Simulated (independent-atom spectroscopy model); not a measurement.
**Angle-resolved photoemission from 0.38 nm ZnO on SrTiO₃**

Model calculation of the angle-resolved photoelectron peak ratio of a uniform film on a substrate, with effective attenuation lengths from TPP-2M inelastic mean free paths (nominal band gaps) corrected for elastic scattering by the single-scattering albedo, Dirac-Hartree-Slater cross sections, magic-angle geometry in the dipole approximation. Angles are from the surface normal. Film ZnO (5.11 g/cm³) on SrTiO₃ (5.12 g/cm³), photon energy 1486.7 eV, peaks Zn 2p3/2 (film) and Ti 2p3/2 (substrate).

Attenuation lengths: 0.916 nm for the film peak in the film, 1.75 nm for the substrate peak in the film and 1.69 nm in the substrate.

The ratio is R = R∞·[1 − exp(−d/(L_f cos θ))]/exp(−d/(L_s cos θ)), with L_f and L_s the first two lengths and R∞ = 4.525 the ratio of the bulk signals, which holds the third.

```tsv
emission angle (°)	film/substrate ratio
0	1.91
10	1.94
20	2.04
30	2.21
40	2.51
45	2.73
50	3.02
55	3.40
```
